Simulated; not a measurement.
hypothetical Ti (diamond), conventional cell a = b = c = 5.6791 Å, α = β = γ = 90.00°. The calculation uses the primitive cell of 2 atoms, to which meshes and values per cell refer.

The relaxed cell is deformed in two ways at once: its volume V is scaled, and at that volume it is stretched along z (the c axis of the conventional cell) so that c/a changes. Fractional atomic positions are held.

Method: PBE (plane waves to 420 eV, PAW, scalar-relativistic). k mesh 14×14×14 (Γ-centred), Fermi-Dirac smearing 0.05 eV. Energies are smeared free energies. With partly filled bands, the response to shear is sensitive to the k mesh, so small differences along c/a are uncertain. Ti is run without spin polarisation. Ti was placed on the diamond prototype; in this space group it isn't among the measured cells at hand, so it is a hypothetical phase, unless it forms under other conditions; at ambient conditions Ti is hcp (space group No. 194), and bcc (No. 229) is its high-temperature phase. Ti was relaxed with its symmetry unable to fall. ΔE is measured from the relaxed starting cell.

Problem. Estimate the ΔE (meV/atom) for all points of the grid V/V₀ = 0.960, 0.973, 0.987, 1.000, 1.013, 1.027, 1.040 by (c/a)/(c/a)₀ = 0.880, 0.920, 0.960, 1.000, 1.040, 1.080, 1.120.

Solution. ΔE (meV/atom), with V/V₀ across and (c/a)/(c/a)₀ down:

```csv
(c/a)/(c/a)₀ \ V/V₀,0.960,0.973,0.987,1.000,1.013,1.027,1.040
0.880,-118,-118,-117,-116,-113,-110,-106
0.920,-53,-54,-54,-54,-52,-50,-47
0.960,-11,-13,-14,-14,-13,-12,-9
1.000,4,2,0,0,0,2,4
1.040,-10,-12,-13,-13,-12,-11,-8
1.080,-46,-48,-48,-48,-47,-45,-42
1.120,-99,-100,-100,-99,-97,-95,-91
```

(A scan under strain: stresses follow from slopes of the energy per volume, elastic moduli from its curvatures.)
